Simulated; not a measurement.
An input:

Input:
```yaml
crystal:
  lattice:
    - [2.6002462202, 0.0, 0.0]
    - [-1.3001231101, 2.2518792828, 0.0]
    - [0.0, 0.0, 4.5840655263]
  atoms:
    - { symbol: Zn, position: [0.3333333333, 0.6666666667, 0.75] }
    - { symbol: Zn, position: [0.6666666667, 0.3333333333, 0.25] }
kpoints:
  mp_grid: { grid: [18, 18, 9] }
basis: { xc_grid: 2 }
hamiltonian:
  xc: lda
  pseudopotentials: { paw: { folder: ./paw }, kind: paw }
scf:
  occupations: { method: gaussian, width: 0.1 }
relax:
  f_tol: 0.01
  max_steps: 60
  cell: { stress_tol: 0.015 }
output: { eigenvalues: true }
```

Task: How many symmetry operations and irreducible k-points will the run report?

Result: 24 operations, 185 of 2916 k-points.

Task: With a cutoff of 420 eV, how many plane waves at Γ?

Result: 537.

It took around 50 core-seconds (rough) on shared server cores.

Space group P6_3/mmc (hcp (Mg type)). Symmetry was held in the LDA relaxation.

Potentials: the earlier of the program's two PAW sets. The files were generated under PBE; for other functionals the program regenerates the frozen cores, and for LDA and PBEsol the local potential too.

The program is a plane-wave DFT code.
